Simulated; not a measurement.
Cs:
```cif
data_Cs
_chemical_formula_sum 'Cs1'
_space_group_name_H-M_alt 'P 1'
_space_group_IT_number 1
_cell_length_a 5.15778
_cell_length_b 5.15778
_cell_length_c 5.15778
_cell_angle_alpha 60.000
_cell_angle_beta 60.000
_cell_angle_gamma 60.000
loop_
_space_group_symop_operation_xyz
  'x, y, z'
loop_
_atom_site_label
_atom_site_type_symbol
_atom_site_fract_x
_atom_site_fract_y
_atom_site_fract_z
_atom_site_occupancy
Cs1 Cs 0.00000 0.00000 0.00000 1
```

Relaxed with plane-wave PAW LDA. Indices refer to the conventional cell of Fm-3m, a = b = c = 7.294 Å, α = β = γ = 90.00°.

Question: Simulate the powder diffraction pattern (Mo Kα, λ = 0.71073 Å; lines above 1 %) up to 2θ = 45°.

Answer: Simulated powder pattern, Mo Kα, λ = 0.71073 Å (kinematic, ideal powder, no thermal factors, no anomalous dispersion; the 30 strongest lines at most, above 1 %, up to 2θ = 45°):

| 2θ (°) | d (Å) | I/Imax (%) | hkl |
|---|---|---|---|
| 9.68 | 4.211 | 100 | (111) |
| 11.18 | 3.647 | 53 | (200) |
| 15.84 | 2.579 | 45 | (220) |
| 18.60 | 2.199 | 58 | (311) |
| 19.43 | 2.106 | 17 | (222) |
| 22.47 | 1.824 | 8.5 | (400) |
| 24.52 | 1.673 | 26 | (331) |
| 25.17 | 1.631 | 25 | (420) |
| 27.62 | 1.489 | 19 | (422) |
| 29.33 | 1.404 | 21 | (511)+(333) |
| 31.99 | 1.289 | 5.9 | (440) |
| 33.50 | 1.233 | 21 | (531) |
| 33.99 | 1.216 | 12 | (442)+(600) |
| 35.89 | 1.153 | 8.3 | (620) |
| 37.26 | 1.112 | 7.3 | (533) |
| 37.71 | 1.100 | 7.0 | (622) |
| 39.45 | 1.053 | 2.0 | (444) |
| 40.72 | 1.021 | 11 | (711)+(551) |
| 41.14 | 1.012 | 5.3 | (640) |
| 42.76 | 0.975 | 9.2 | (642) |
| 43.95 | 0.950 | 13 | (731)+(553) |

The first step of the workflow began from a Materials Project structure, measured or hypothetical; the Crystallography Open Database files this formula in space group No. 225, but the cells were not matched. It is not the phase usual at ambient conditions (space group No. 229). The cell was relaxed with LDA under the symmetry of its start; its stability against distortions is not shown here. Spin–orbit coupling is left out wherever it is not named.

Potentials: the later of the program's two PAW sets.
